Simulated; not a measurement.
AlCu (space group C2/m)

```xyz
10
Lattice="4.0092 0.0000 0.0000 -2.0030 5.9172 0.0000 -2.0043 -2.0536 5.5567" Properties=species:S:1:pos:R:3 pbc="T T T"
Al    -2.0037     1.9318     2.7784
Al     0.0011     3.9216     3.0053
Al     0.0007    -0.0580     2.5514
Al     0.0011     4.4831     0.0329
Al     0.0007    -0.6195     5.5238
Cu     0.0000     0.0000     0.0000
Cu    -2.0040     0.0757     4.2228
Cu     2.0058     3.7879     1.3339
Cu     0.0008     2.1729     1.2631
Cu     0.0010     1.6907     4.2937
```

The slice is a (100) plane (indices of the conventional cell) through the point (0.982, 0.723, 0.240) (fractional), spanned by u = [100] and v = [111] in vectors of this cell: u (4.01 Å) and v (6.77 Å, at 90° to u). It covers one period; positions are fractions (u, v).

Method: LDA (plane waves to 420 eV, PAW, scalar-relativistic). k mesh 12×8×8. Near the nuclei the fields are pseudised (PAW); where an atom keeps semicore shells as valence, they peak there. AlCu is run without spin polarisation. AlCu was relaxed with its symmetry unable to fall. The relaxation of AlCu began in P-1 and ended in this group.

Sketch the valence electron density on this plane as a map.


```
v \ u  0.00  0.11  0.21  0.32  0.42  0.53  0.63  0.74  0.84  0.95
-----  ----  ----  ----  ----  ----  ----  ----  ----  ----  ----
0.88   -0.1  -0.3  -0.6  -0.7  -0.6  -0.6  -0.6  -0.6  -0.5  -0.2
0.75   -0.7  -0.7  -0.8  -0.8  -0.7  -0.7  -0.7  -0.8  -0.8  -0.7
0.62   -0.6  -0.6  -0.6  -0.3   0.3   0.5   0.0  -0.5  -0.6  -0.6
0.50   -0.7  -0.7  -0.6   0.0   1.1   1.4   0.6  -0.4  -0.7  -0.7
0.38   -0.8  -0.8  -0.7  -0.6  -0.5  -0.4  -0.5  -0.7  -0.7  -0.8
0.25   -0.7  -0.7  -0.7  -0.7  -0.7  -0.7  -0.7  -0.7  -0.7  -0.7
0.12   -0.1  -0.3  -0.5  -0.7  -0.7  -0.7  -0.7  -0.6  -0.4  -0.1
0.00    1.8   1.1  -0.1  -0.6  -0.7  -0.7  -0.6  -0.4   0.5   1.7
```

Values: log₁₀ of the valence density in e/Å³. The scale is logarithmic, as a density can span decades between atoms and voids.
